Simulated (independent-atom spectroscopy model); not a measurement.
Cs₂ZnFeC₆N₆: electron backscattering and penetration

Material: Cs₂ZnFeC₆N₆, density 3.159 g/cm³ (from a DFT-relaxed cell). Simulated by single-scattering Monte Carlo in a thick homogeneous target (6000 tracks per energy, so values carry statistical noise): Dirac partial-wave elastic cross sections of free atoms and continuous slowing down by the Joy-Luo formula, without straggling or secondary electrons. Tracks are followed down to 3 % of the beam energy or 100 eV, whichever is larger.

Input settings:

```yaml
task: "sem"
elements: ["Cs", "Zn", "Fe", "C", "N"]
counts: [2, 1, 1, 6, 6]
density: 3.159   # g/cm^3
beam_energy: [10, 25, 30]   # keV
tilt: 0   # deg
```

Beam tilt 0° from the normal.

| beam (keV) | backscatter coefficient | mean exit energy / beam energy | depth holding 99 % of tracks (nm) | median deposition depth (nm) | radius holding 90 % of exits (nm) |
| --- | --- | --- | --- | --- | --- |
| 10 | 0.28 | 0.69 | 920 | 300 | 510 |
| 25 | 0.30 | 0.69 | 4100 | 1300 | 2400 |
| 30 | 0.30 | 0.69 | 5600 | 1800 | 3300 |

Run: 2.0 s of CPU time on 1 thread of Intel(R) Xeon(R) Processor @ 2.60GHz (shared host), peak memory 0.87 GiB.
